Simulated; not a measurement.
CHF3 on a (100) slab of ZnO (P6_3mc (No. 186)), 6 planes, outer planes ZnO (top) and ZnO (bottom), 1 a cell of 34.2 Å², relaxed and still whole (its atoms last):

```yaml
crystal:
  lattice:
    - [6.50949, 0.00000, 0.00000]
    - [0.00000, 5.25642, 0.00000]
    - [0.00000, 0.00000, 26.14685]
  atoms:
    - { symbol: Zn, position: [0.50000, 0.99838, 0.30596] }
    - { symbol: Zn, position: [0.00000, 0.99838, 0.30596] }
    - { symbol: O, position: [0.50000, 0.61952, 0.30596] }
    - { symbol: O, position: [0.00000, 0.61952, 0.30596] }
    - { symbol: Zn, position: [0.75000, 0.49838, 0.34190] }
    - { symbol: Zn, position: [0.25000, 0.49838, 0.34190] }
    - { symbol: O, position: [0.75000, 0.11952, 0.34190] }
    - { symbol: O, position: [0.25000, 0.11952, 0.34190] }
    - { symbol: Zn, position: [0.75000, 0.99838, 0.41377] }
    - { symbol: Zn, position: [0.25000, 0.99838, 0.41377] }
    - { symbol: O, position: [0.75000, 0.61952, 0.41377] }
    - { symbol: O, position: [0.25000, 0.61952, 0.41377] }
    - { symbol: Zn, position: [0.00023, 0.49653, 0.44743] }
    - { symbol: Zn, position: [0.49991, 0.49496, 0.44768] }
    - { symbol: O, position: [0.99998, 0.11869, 0.44853] }
    - { symbol: O, position: [0.49981, 0.11694, 0.44940] }
    - { symbol: Zn, position: [0.99792, 0.99712, 0.52265] }
    - { symbol: Zn, position: [0.49982, 0.99629, 0.52517] }
    - { symbol: O, position: [0.00171, 0.61822, 0.52125] }
    - { symbol: O, position: [0.50064, 0.61768, 0.52171] }
    - { symbol: Zn, position: [0.25131, 0.46145, 0.54679] }
    - { symbol: Zn, position: [0.75166, 0.46238, 0.54577] }
    - { symbol: O, position: [0.24680, 0.10870, 0.55697] }
    - { symbol: O, position: [0.75115, 0.11193, 0.55671] }
    - { symbol: F, position: [0.24086, 0.60421, 0.63731] }
    - { symbol: C, position: [0.10373, 0.79390, 0.65120] }
    - { symbol: F, position: [0.13673, 0.84616, 0.70055] }
    - { symbol: F, position: [0.91311, 0.69333, 0.64624] }
    - { symbol: H, position: [0.12766, 0.95902, 0.62592] }
```

Method: DFT PBE+D3(BJ), scalar-relativistic, plane waves, PAW. Cutoff 420 eV; k points 3×3×1 on the computed 29-atom cell (Γ-centred); Gaussian smearing, width 0.05 eV; no spin polarisation. A dipole correction removes the field between periodic images along c.

It binds with 0.45 eV a molecule against the clean slab and the free molecule (no zero-point or thermal terms); its shortest contact is H–O 2.11 Å. Take first-order desorption with no barrier to adsorption, no reaction on the face and an assumed prefactor of 10^13 s⁻¹.

Question: How long does a molecule stay at 400 K?

Answer: τ = ν⁻¹·exp(E/k_BT) with k_BT = 0.0345 eV: E/k_BT = 13.1, so τ ≈ 5×10^-8 s. At about one hit a site a second (10⁻⁶ mbar) the coverage is near τ × 1 s⁻¹, so a layer needs roughly 2×10^1 mbar.

Question: Where does its peak lie in a desorption experiment heated at 1 K/s?

Answer: The peak obeys E/(k_B·T_p²) = (ν/β)·exp(−E/k_BT_p). Solving gives T_p ≈ 165 K (E/k_BT_p = 31.6). An error of 0.1 eV in E moves it by about 37 K, and larger molecules have larger prefactors, which lowers it.

Question: Is this physisorption or chemisorption?

Answer: The tightest contact, F–Zn 2.48 Å, is 1.39 times the sum of covalent radii, and deformation and lateral interaction add up to +0.02 eV; about 0.02 e cross the plane between them. This is physisorption.

The clean reference is an ideal cut relaxed in this small cell. Real faces with dangling bonds reconstruct or are passivated, and a lower clean face would weaken the binding, shorten τ and lower T_p.

Wall-clock times, where recorded: PBE+D3(BJ) single point (3 runs, 5 to 29 atoms), 1.3 to 7.4 s each on 8 threads; PBE+D3(BJ) cell relaxation (4 atoms), 8.5 s on 8 threads; PBE+D3(BJ) relaxation (4 runs, 5 to 29 atoms), 15 s to 5.2 min each on 4 to 8 threads. They ran on various AMD EPYC, Arm Neoverse and Intel Xeon processors. Launch command of the longest: `dft run input.yaml --threads 8 --pin off --max-ram 20480MiB --backend cpu --events-out ev --progress --plain --runs-dir out`. This isn't a like-for-like benchmark. The hosts were shared with other jobs. The program was a development build.
